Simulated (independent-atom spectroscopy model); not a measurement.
## X-ray reflectivity of BN / MgO

Simulated: specular X-ray reflectivity by Parratt recursion with Névot-Croce roughness and Henke factors; no beam divergence or background; θ is the grazing angle of incidence, not 2θ. Photon energy 17479.3 eV; layers from the top.

```
layer  density (g/cm³)  thickness (nm)  roughness of its top (nm)
   BN             2.01            15.4                        0.7
  MgO             3.58       substrate                       0.29
```

| θ (°) | log₁₀ R |
| --- | --- |
| 0.08 | 0.00 |
| 0.11 | 0.00 |
| 0.14 | -0.98 |
| 0.17 | -1.46 |
| 0.2 | -2.46 |
| 0.23 | -3.22 |
| 0.26 | -2.54 |
| 0.29 | -2.68 |
| 0.32 | -3.40 |
| 0.35 | -4.52 |
| 0.38 | -3.44 |
| 0.41 | -3.40 |
| 0.44 | -3.88 |
| 0.47 | -5.41 |
| 0.5 | -4.22 |
| 0.53 | -4.00 |
| 0.56 | -4.27 |
| 0.59 | -5.14 |
| 0.62 | -4.96 |
| 0.65 | -4.55 |
| 0.68 | -4.65 |
| 0.71 | -5.17 |
| 0.74 | -5.52 |
| 0.77 | -5.09 |
| 0.8 | -5.05 |
| 0.83 | -5.34 |
| 0.86 | -5.75 |
| 0.89 | -5.58 |
| 0.92 | -5.45 |
| 0.95 | -5.60 |
| 0.98 | -5.90 |
| 1.01 | -5.95 |
| 1.04 | -5.84 |
| 1.07 | -5.89 |
| 1.1 | -6.09 |
| 1.13 | -6.22 |
| 1.16 | -6.19 |
| 1.19 | -6.21 |
| 1.22 | -6.33 |
| 1.25 | -6.46 |
| 1.28 | -6.50 |
| 1.31 | -6.51 |
| 1.34 | -6.59 |
| 1.37 | -6.70 |
| 1.4 | -6.77 |
| 1.43 | -6.81 |
| 1.46 | -6.86 |
| 1.49 | -6.95 |
| 1.52 | -7.02 |
| 1.55 | -7.08 |

The reflectivity stays below one half from 0.14° on. Away from its ends the grid shows 8 minima deeper than 0.02 in log₁₀ R, and log₁₀ R is -7.1 at 1.55°.
